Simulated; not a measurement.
BaF2 (fluorite, space group No. 225) at seven volumes, r²SCAN (plane waves, PAW), scaled uniformly. One row is withheld.

| V (Å³/atom) | P (GPa) | gap on the k-mesh (eV) |
|---|---|---|
| 18.031 | 7.19 | 7.81 |
| 18.625 | ? | ? |
| 19.220 | 2.00 | 7.54 |
| 19.814 | 0.00 | 7.41 |
| 20.408 | -1.68 | 7.29 |
| 21.003 | -3.10 | 7.17 |
| 21.597 | -4.29 | 7.05 |

### Question
Fit the shown pressures and predict the withheld one.

### Answer
Third-order Birch–Murnaghan: P = (3/2)B₀(x^(7/2) − x^(5/2))[1 + (3/4)(B′ − 4)(x − 1)] with x = (V₀/V)^(2/3). Least squares on the six rows gives V₀ = 19.815 Å³/atom, B₀ = 61.00 GPa, B′ = 4.71. At V = 18.625, x = 1.0422 and P = 4.37 GPa. The run itself gave 4.37 GPa.

### Question
Do the same for the gap.

### Answer
A parabola in y = ln(V/V₀) gives E_g = 7.41 + (-4.2)y + (0)y² eV; at y = -0.0619 that is 7.67 eV. The run gave 7.67 eV.

Space group Fm-3m (fluorite). The cell was relaxed with r²SCAN under the symmetry of its start. Spin–orbit coupling is left out wherever it is not named.

Potentials: the earlier of the program's two PAW sets. The files were generated under PBE; for other functionals the program regenerates the frozen cores, and for LDA and PBEsol the local potential too.
